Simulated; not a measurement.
Given:

EuAl2:
```yaml
crystal:
  lattice:
    - [0.00000, 4.02124, 4.02124]
    - [4.02124, 0.00000, 4.02124]
    - [4.02124, 4.02124, 0.00000]
  atoms:
    - { symbol: Al, position: [0.12500, 0.12500, 0.12500] }
    - { symbol: Al, position: [0.62500, 0.12500, 0.12500] }
    - { symbol: Al, position: [0.12500, 0.12500, 0.62500] }
    - { symbol: Al, position: [0.12500, 0.62500, 0.12500] }
    - { symbol: Eu, position: [0.50000, 0.50000, 0.50000] }
    - { symbol: Eu, position: [0.75000, 0.75000, 0.75000] }
```
The run is spin-polarised, with the Eu moments ferromagnetic.

This is the r²SCAN-relaxed structure.

**Question.** All from r²SCAN (plane waves, PAW), unless another level is named. Predict the Bader charges.

**Answer.** Al -0.54, Eu +1.07 e.

Space group Fd-3m (cubic Laves (MgCu2 type)). The workflow started from an entry of the Crystallography Open Database (COD). Whether it is the stable phase at ambient conditions was not checked. The r²SCAN relaxation kept the symmetry of its start; its stability against distortions is not shown here. Spin order of the final state: ferromagnetic, which is not the lowest found: on a coarser mesh, the order with antiparallel Eu moments came out slightly lower (-3287.4552 against -3287.4533 eV/atom). The 4f shell is in the valence, and the state reached may lie above the lowest one. Other orbital occupations within this spin state were not tried. No Hubbard U is applied. Scalar-relativistic: spin–orbit coupling is off unless named, which matters more the heavier the elements.

Potentials: the later of the program's two PAW sets.
